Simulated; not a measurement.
AlBN3: relaxation step by step

The guess for AlBN3 was made by a generator: species swapped into a database cell of BaTiO3 (R3m, No. 160), with B on the Ba sites, Al on the Ti sites and N on the O sites. Lengths were set from tabulated atomic sizes, so they are only a guess.

```yaml
crystal:
  lattice:
    - [2.51736, 1.45340, 2.06423]
    - [-2.51736, 1.45340, 2.06423]
    - [0.00000, -2.90680, 2.06423]
  atoms:
    - { symbol: Al, position: [0.51334, 0.51334, 0.51334] }
    - { symbol: B, position: [0.00015, 0.00015, 0.00015] }
    - { symbol: N, position: [0.48895, 0.97972, 0.48895] }
    - { symbol: N, position: [0.48895, 0.48895, 0.97972] }
    - { symbol: N, position: [0.97972, 0.48895, 0.48895] }
```

Computed with an electronic-structure code, DFT PBE, scalar-relativistic, plane waves, PAW. Cutoff 420 eV, Gaussian smearing, Γ-centred meshes. Cell and atoms relax first on a coarse mesh and then on a finer one. In between, the cell is made exact in the group found at 0.06 Å. In metals the finer mesh still leaves noise of several meV/atom or more. The steps can't lower the symmetry of their start.

Steps on the 6×6×6 mesh (5 atoms, 22 steps). The free energy counts from the last step; some steps are skipped; the plane-wave basis is renewed at times, which shifts energy and pressure.

```csv
step,ΔF (meV/atom),V (Å³/atom),P (GPa),largest force component (eV/Å)
1,2050.8,9.06,32.14,8.103
2,1849.1,9.62,14.80,4.595
3,1630.1,10.13,1.63,3.609
4,1367.5,10.38,-3.88,5.430
5,1016.4,10.51,-4.58,6.810
7,274.2,10.68,10.63,5.005
8,168.2,11.41,2.91,3.982
9,112.8,11.70,5.72,2.762
10,58.8,12.07,-2.02,0.921
11,54.3,11.90,-1.55,0.181
12,51.4,11.88,0.15,0.060
13,51.4,11.90,0.02,0.011
14,13.5,11.90,3.55,0.038
15,5.9,12.33,1.00,0.177
16,4.9,12.60,-0.14,0.197
18,4.5,12.62,-0.07,0.046
19,4.6,12.64,0.01,0.001
20,0.3,12.64,0.18,0.005
21,0.3,12.71,0.15,0.018
22,0.0,12.71,0.16,0.018
```

The relaxed structure, after a last relaxation on the converged mesh:

Space group R3m:H (No. 160). a = 5.417 Å, b = 5.417 Å, c = 7.528 Å, α = 90.00°, β = 90.00°, γ = 120.00°
| atom | site | symmetry | x | y | z |
| --- | --- | --- | --- | --- | --- |
| Al | 3a | 3m | 0.3333 | 0.6667 | 0.1695 |
| B | 3a | 3m | 0.3333 | 0.6667 | 0.8801 |
| N | 9b | .m | 0.1478 | 0.8522 | 0.2516 |

The symmetry stays R3m (No. 160). The volume per atom grows by 40.7 %, from 9.1 to 12.8 Å³. The shortest distance goes from 1.67 Å (Al–N) to 1.42 Å (B–N). The ratio c/a of the conventional cell changes by a factor of 1.13. The energy falls by about 2.0 eV/atom (the start's value is from the coarse mesh). The end is written in a standard setting, so origin, axes and order of atoms can differ from the start's. Around Al lie 3 N at 1.85 Å, 1 B at 2.18 Å and 3 N at 2.35 Å; around B lie 3 N at 1.42 Å and 1 Al at 2.18 Å; N is surrounded by 1 B at 1.42 Å, 1 Al at 1.85 Å and 1 Al at 2.35 Å.

```json
{"Volume per atom": "12.75 Å³", "Density": "2.08 g/cm³", "Energy over the elements": "+0.38 eV/atom", "Gap on the 12×12×12 mesh of the 5-atom cell": "0 eV (a metal)"}
```

The zero of energy is the elements' standard structures at the same level (N₂ as a molecule); no fitted shifts are applied.

The last run used Gaussian smearing of 0.10 eV. An odd number of electrons in the primitive cell allows no gap without spin; a larger cell or a magnetic state could open one. A structure relaxed within its symmetry needn't be a true minimum. In all, the 3 runs took 4 min on 1 thread of AMD EPYC 7R43 64-Core Processor (Zen 3), with other jobs on the host.
